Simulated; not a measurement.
A: Cu (fcc, Cu type), a = b = c = 3.5638 Å, α = β = γ = 90.00°
B: hypothetical PbTe (zinc blende), a = b = c = 7.206 Å, α = β = γ = 90.00°
C: Ni (fcc, Cu type), a = b = c = 3.4628 Å, α = β = γ = 90.00°
D: HfO2 (fluorite), a = 5.044 Å, b = 5.044 Å, c = 5.044 Å, α = 90.00°, β = 90.00°, γ = 90.00°
E: hypothetical Ag$_{2}$S (anti-fluorite), a = b = c = 6.0899 Å, α = β = γ = 90.00°

Scan: energy against volume (even scaling of the relaxed cell, symmetry kept). One method and one kind of scan serve all of them; meshes and ranges differ. Ag2S was placed on the fluorite prototype; in this space group it isn't among the measured cells at hand, so it is a hypothetical phase, unless it forms under other conditions; the measured ambient cells at hand have space group No. 14. All were relaxed with their symmetry unable to fall. At this level the bands of Ag2S touch or barely overlap. Cu is run without spin polarisation. HfO2 is run without spin polarisation. PbTe was placed on the zincblende prototype; in this space group it isn't among the measured cells at hand, so it is a hypothetical phase, unless it forms under other conditions; the measured ambient cells at hand have space group No. 225. Relaxed Ni ends ferromagnetic. Spin-orbit coupling is left out. This is a high-temperature form of HfO2. The magnetic order is the one the run started from; other orders were not tried. (This holds for the magnetic or f-shell members.)

### Question
Put the candidates in order of bulk modulus (fitted), highest first, for PBEsol (plane waves to 420 eV, PAW, scalar-relativistic).

### Answer
D (264 GPa), C (229 GPa), A (168 GPa), E (82.1 GPa), B (27.3 GPa)

(A scan under strain: stresses follow from slopes of the energy per volume, elastic moduli from its curvatures.)
